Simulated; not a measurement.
Here is the system:

SiO₂:
```cif
data_O8Si4
_chemical_formula_sum 'Si4 O8'
_space_group_name_H-M_alt 'P 1'
_space_group_IT_number 1
_cell_length_a 4.08159
_cell_length_b 5.04083
_cell_length_c 4.49592
_cell_angle_alpha 90.000
_cell_angle_beta 90.000
_cell_angle_gamma 90.000
loop_
_space_group_symop_operation_xyz
  'x, y, z'
loop_
_atom_site_label
_atom_site_type_symbol
_atom_site_fract_x
_atom_site_fract_y
_atom_site_fract_z
_atom_site_occupancy
Si1 Si 0.50000 0.34791 0.75000 1
Si2 Si 0.50000 0.65209 0.25000 1
Si3 Si 0.00000 0.15209 0.25000 1
Si4 Si 0.00000 0.84791 0.75000 1
O1 O 0.26841 0.61716 0.58016 1
O2 O 0.73159 0.38284 0.41984 1
O3 O 0.23159 0.88284 0.08016 1
O4 O 0.76841 0.11716 0.91984 1
O5 O 0.76841 0.88284 0.41984 1
O6 O 0.23159 0.11716 0.58016 1
O7 O 0.73159 0.61716 0.91984 1
O8 O 0.26841 0.38284 0.08016 1
```

This is the PBEsol-relaxed structure.

### Question
All from the unnamed program at the PBEsol level (PAW), unless another level is named. Predict the electron effective mass.

### Answer
0.39, 0.42, 0.42 mₑ (principal values).

### Question
Next, the band gap?

### Answer
5.63 eV (smallest direct gap 5.63 eV).

### Question
Predict the formation energy from the elements (no fitted shifts).

### Answer
-2.69 eV/atom.

### Question
What about the weight of the conduction-edge state by species (Voronoi cells)?

### Answer
O 52 %, Si 48 %.

Space group Pbcn. The first step of the workflow began from a Materials Project structure, measured or hypothetical; the Crystallography Open Database copy checked does not list it. It is not the phase usual at ambient conditions (space group No. 92, 152, 154). The cell was relaxed with PBEsol under the symmetry of its start; its stability against distortions is not shown here. The references are the lowest solids computed at this level, not always the standard phases (solids in place of the gases).

Potentials: the later of the program's two PAW sets.
